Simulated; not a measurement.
# How far is this Ca2TaO2 from the hull?

Computed with DFT PBE, scalar-relativistic, plane waves, PAW. All cells share a 420 eV cutoff and Γ-centred k meshes spaced at most about 0.3 Å⁻¹ (about 0.25 or finer for metals, 2π included). Spin is collinear in cells that carry moments; the others ran without spin or lost their moments.

The zero of energy is the elements' standard structures at the same level (O₂ as a molecule); no fitted shifts are applied.

These are static total energies at zero pressure. These runs have no spin–orbit coupling, which can matter for Ta. The magnetic state reached may not be the lowest.

The competitors are the elements and 12 reference phases of this chemical system (from databases or known types, among them Ca2Ta2O7, Ca4Ta2O9, CaO, CaTa2O6, CaTa4O11, Ta2O3, Ta2O5, Ta4O), relaxed at the same level; some compounds that the Crystallography Open Database lists (CaO2, Ta2O, Ta3O8) aren't among them, so the margin is a lower bound.

The candidate was reached from: random cell.

```xyz
5
Lattice="3.2418 0.0000 0.0000 0.0000 5.9188 0.0000 0.0000 0.0000 7.3059" Properties=species:S:1:pos:R:3 pbc="T T T"
Ca    0.0000    0.0000    3.6530
Ca    1.6209    0.0000    0.0000
Ta    0.0000    2.9594    0.0000
O     1.6209    0.0000    2.1121
O     1.6209    0.0000    5.1938
```

**Question.** Where does it stand against these competitors?

**Answer.** Not stable. Its formation energy is -0.444 eV/atom. The lowest competing mixture at this composition is this:

```json
{"phase": "Ta", "space group": "-", "source": "element", "share of atoms": "0.2000", "ΔE_f (eV/atom)": "-0.0011"}
{"phase": "CaO", "space group": "Fm-3m (No. 225)", "source": "Materials Project", "share of atoms": "0.8000", "ΔE_f (eV/atom)": "-2.947"}
```

The lowest database cell of Ta (-0.0011) lies slightly below the reference, hence the non-zero entry.

The mixture lies at -2.358 eV/atom, and the candidate lies at least 1.91 eV/atom above it. The candidate matches no cell in the subsets of the Crystallography Open Database and the Materials Project at hand. A phase this far over the hull is unlikely to be made. It carries parallel moments up to 1.8 μB.
